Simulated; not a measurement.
# What DFT gives for CuP$_{2}$

```
Cu P
1.0
     6.41247    0.00000    0.00000
     0.00000    3.46687    0.00000
     0.00000    0.00000    8.63244
Cu P
4 8
Direct
  0.28038 0.25000 0.16277
  0.21962 0.75000 0.66277
  0.78038 0.25000 0.33723
  0.71962 0.75000 0.83723
  0.90490 0.25000 0.64460
  0.59510 0.75000 0.14460
  0.40490 0.25000 0.85540
  0.09510 0.75000 0.35540
  0.89080 0.25000 0.03960
  0.60920 0.75000 0.53960
  0.39080 0.25000 0.46040
  0.10920 0.75000 0.96040
```

The numbers come from plane-wave PAW DFT: PBEsol, no spin polarisation, 420 eV, 5×10×4 Γ-centred k points, fermi-dirac occupations (width 0.1 eV). Nothing was relaxed.

Stress: The pressure is -12.3 GPa (compression positive), so with the atoms held at these fractions the cell would first shrink. The principal stresses -13.1, -12.0, -11.8 GPa differ, so its shape would change too.
Forces: The largest is on P9 (and as large on other atoms): 0.77 eV/Å, components (-0.68, 0.00, 0.38). It makes 132° with the line to a nearest neighbour, P12 at 2.33 Å.
Charges: Bader charges in e: Cu +0.34, P -0.22 to -0.12. In the mean Cu gives up most and P takes most.
Electronic structure: It is a metal, with about 6.9 states/eV a cell as the mean within 0.25 eV of the Fermi level, mostly P p (71 %) and Cu d (14 %).

Origin: a known structure type with other elements, at an estimated volume, so it need not be a known compound. 

The run behind this (12 atoms in its input) took 2.9 min (wall time) on one thread (processor not recorded). The command was `dft run input.yaml --threads 1 --pin off --max-ram 2560MiB --backend cpu --events-out ev --progress --plain --runs-dir out`. The program was a development build.
